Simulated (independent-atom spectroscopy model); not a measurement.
## Photoelectron survey of SmSn₃

Material: SmSn₃, density 8.22 g/cm³ (from a cell in the Crystallography Open Database). Simulated without chemical shifts from Dirac-Slater cross sections, dipole angular factors and TPP-2M paths; analyser transmission is flat. The TPP-2M gap parameter is set to 0, which shortens the paths if the solid is an insulator. At this photon energy non-dipole terms are ignored and TPP-2M is extrapolated. Listed are full shells bound by more than 14 eV, with kinetic energy above 150 eV and area above 1 % of the strongest (a doublet is listed only if both partners pass the cuts on binding and kinetic energy, and then whole if its stronger partner passes 1 %); Auger lines and the 2s levels of N, O and F are left out, and shallow levels are bands in real solids.

Conditions: photon energy 2984.3 eV, 90° between source and analyser.

| binding energy (eV) | assignment | relative intensity |
| --- | --- | --- |
| 21.3 | Sm 5p | 3.6 |
| 23.9 | Sn 4d5/2 | 9.9 |
| 24.9 | Sn 4d3/2 | 7.1 |
| 37.4 | Sm 5s | 1.4 |
| 83.6 | Sn 4p | 32.8 |
| 129.0 | Sm 4d | 24.5 |
| 137.1 | Sn 4s | 12.0 |
| 247.4 | Sm 4p3/2 | 16.0 |
| 265.6 | Sm 4p1/2 | 8.2 |
| 347.2 | Sm 4s | 7.2 |
| 484.9 | Sn 3d5/2 | 71.0 |
| 493.2 | Sn 3d3/2 | 50.2 |
| 714.6 | Sn 3p3/2 | 100.0 |
| 756.5 | Sn 3p1/2 | 51.6 |
| 884.7 | Sn 3s | 44.0 |
| 1083.4 | Sm 3d5/2 | 65.1 |
| 1110.9 | Sm 3d3/2 | 46.0 |
| 1419.8 | Sm 3p3/2 | 46.4 |
| 1541.0 | Sm 3p1/2 | 21.6 |
| 1723.0 | Sm 3s | 15.0 |

Task: How do the shares of the listed intensity compare with the atomic fractions?

Result: Sn: 59.8 % of the intensity, 75.0 % of the atoms; Sm: 40.2 % of the intensity, 25.0 % of the atoms. Subshell cross sections and mean free paths differ from peak to peak.
